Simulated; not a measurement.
# Property card for C

C:
```xyz
8
Lattice="-2.4378 3.9057 1.6077 2.4378 -3.9057 1.6077 2.4378 3.9057 -1.6077" Properties=species:S:1:pos:R:3 pbc="T T T"
C      1.2189     5.1677    -0.8038
C      1.2189     2.6438     0.8038
C     -1.2189     2.6438     0.8038
C      1.2189     1.2620     0.8038
C      2.4378     0.5716     1.2078
C      2.4378     3.3341     1.2078
C      0.0000     3.3341     0.3999
C      0.0000     0.5716     0.3999
```

Space group Imma (No. 74); conventional cell a = 4.8756 Å, b = 7.8115 Å, c = 3.2153 Å, α = β = γ = 90.00°.

Method: PBEsol (plane waves, PAW). Geometry: relaxed at this level of theory. Other levels are named where they apply.

### Cell and energy

- Volume per atom = 7.65 Å³
- Density = 2.61 g/cm³

### Electronic structure

- Electronic character: no gap, with almost no states at the Fermi level (zero-gap or semimetallic)
- Density of states at the Fermi level: 0.02 states/eV per atom (mean over ±0.08 eV)
- HSE06 gap on the PBEsol cell: 0.29 eV (a hybrid on a coarse mesh can open a false gap in a semimetal)

### Mechanics

Bulk modulus (Birch–Murnaghan fit): 136 GPa
Pressure derivative B′: 4.9

### Phonons

* **Highest zone-centre frequency**: 1464 cm^-1
* **Zone-centre stability**: no imaginary mode at Γ

The start of the workflow was typed in or built on a structure type; neither database checked (COD, Materials Project) lists it. It is not the phase usual at ambient conditions (space group No. 194, 227). The PBEsol relaxation kept the symmetry of its start. As this level gives no gap, phonon frequencies hold no LO–TO term and depend on the k-mesh and smearing (Fermi–Dirac, 0.1 eV here).

Potentials: the earlier of the program's two PAW sets. The files were generated under PBE; for other functionals the program regenerates the frozen cores, and for LDA and PBEsol the local potential too.
